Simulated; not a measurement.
EuO:
```
EuO
1.0
    0.00000     2.53098     2.53098
    2.53098     0.00000     2.53098
    2.53098     2.53098     0.00000
Eu O
1 1
Direct
  0.00000   0.00000   0.00000
  0.50000   0.50000   0.50000
```
The run is spin-polarised.

This is the PBE-relaxed structure.

Task: All from PBE in a plane-wave PAW code, unless another level is named. Predict the Bader charges.

Result: Eu +1.43, O -1.43 e.

Space group Fm-3m (rock salt). The PBE relaxation kept the symmetry of its start. Magnetic state: ferromagnetic, chosen from 3 collinear starts compared on coarse meshes (ties went to the first, and starts can fall back to one state), not a proven ground state. Textbook magnetic order: ferromagnetic. Caveat: open 4f shells can settle in a state that is not the lowest. No Hubbard U is applied. Scalar-relativistic: spin–orbit coupling is off unless named, which matters more the heavier the elements.

Potentials: the later of the program's two PAW sets.
